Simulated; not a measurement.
Values for one crystal, relaxed and computed with an electronic-structure code at the PBEsol level (PAW); other levels are named.

```yaml
volume_per_atom: 9.95 Å³
electronic_character: metallic (no gap)
Formation energy from the elements (no fitted shifts): -0.40 eV/atom
Pressure derivative B′: 4.6
Bulk modulus (Birch–Murnaghan fit): 283 GPa
Density of states at the Fermi level: 0.95 states/eV per atom (mean over ±0.08 eV)
```

Task: Which of these materials gives this?
A. SiGe, P-6m2 (Ge on 1a, Si on 1f)
B. Mn3SiN, anti-perovskite
C. MnGe, CsCl type
D. Zn3GaNO3, P3m1 (Pearson symbol hP8)

Result: B, Mn3SiN, anti-perovskite

Space group Pm-3m (anti-perovskite). The start of the workflow was typed in or built on a structure type; neither database checked (COD, Materials Project) lists it. Its standing as an ambient phase is unchecked. Symmetry was held in the PBEsol relaxation; whether a distortion lowers the energy is not shown. Magnetic state: ferromagnetic, chosen from 4 collinear starts compared on coarse meshes (ties went to the first, and starts can fall back to one state), not a proven ground state. The volume moved by -19 % from the start of the relaxation. No Hubbard U is applied. The references are the lowest solids computed at this level, not always the standard phases (solids in place of the gases).

Potentials: the earlier of the program's two PAW sets. The files were generated under PBE; for other functionals the program regenerates the frozen cores, and for LDA and PBEsol the local potential too.
